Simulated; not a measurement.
BaTiO3:
```
BaTiO3
1.0
    5.68668     0.00000     0.00000
   -2.84334     4.92481     0.00000
    0.00000     0.00000    13.87690
Ba Ti O
6 6 18
Direct
  0.66667   0.33333   0.90262
  0.33333   0.66667   0.09738
  0.33333   0.66667   0.40262
  0.66667   0.33333   0.59738
  0.00000   0.00000   0.25000
  0.00000   0.00000   0.75000
  0.66667   0.33333   0.15374
  0.33333   0.66667   0.84626
  0.33333   0.66667   0.65374
  0.66667   0.33333   0.34626
  0.00000   0.00000   0.00000
  0.00000   0.00000   0.50000
  0.16518   0.33035   0.91928
  0.83482   0.66965   0.08072
  0.83482   0.16518   0.41928
  0.16518   0.83482   0.58072
  0.66965   0.83482   0.91928
  0.33035   0.16518   0.08072
  0.83482   0.66965   0.41928
  0.16518   0.33035   0.58072
  0.16518   0.83482   0.91928
  0.83482   0.16518   0.08072
  0.33035   0.16518   0.41928
  0.66965   0.83482   0.58072
  0.03293   0.51646   0.75000
  0.96707   0.48354   0.25000
  0.51646   0.03293   0.25000
  0.48354   0.96707   0.75000
  0.48354   0.51646   0.75000
  0.51646   0.48354   0.25000
```

Relaxed with PBEsol. Special points in fractions of this cell's reciprocal vectors: Γ (0.000, 0.000, 0.000); M (0.500, 0.000, 0.000); K (0.333, 0.333, 0.000); A (0.000, 0.000, 0.500); L (0.500, 0.000, 0.500); H (0.333, 0.333, 0.500).

List the band energies nearest the valence-band maximum at these points for PBEsol (plane waves, PAW).

In eV from the valence-band maximum; about four levels below and three above (degenerate sets whole), none deeper than 8.9 eV; points with the same levels are listed once.

| k | below | above |
|---|---|---|
| Γ | -0.15 -0.09 -0.09 0.00 | 1.84 2.08 2.08 |
| M | -0.52 -0.51 -0.48 -0.35 -0.21 | 2.26 2.29 3.08 |
| K | -0.63 -0.62 -0.36 -0.36 | 2.79 2.85 2.85 |
| A | -0.16 -0.16 -0.16 -0.16 -0.06 -0.06 | 2.08 2.08 2.22 2.22 2.22 2.22 |
| L | -0.46 -0.46 -0.30 -0.30 | 2.27 2.27 3.21 3.21 |
| H | -0.56 -0.56 -0.47 -0.47 | 2.84 2.84 2.95 2.95 |

Space group P6_3/mmc. The first step of the workflow began from a Materials Project structure, measured or hypothetical; the Crystallography Open Database files this formula in space group No. 194, but the cells were not matched. It is not the phase usual at ambient conditions (space group No. 99). Symmetry was held in the PBEsol relaxation; whether a distortion lowers the energy is not shown. The run is not spin-polarised. Scalar-relativistic: spin–orbit coupling is off unless named, which matters more the heavier the elements.

Potentials: the later of the program's two PAW sets.
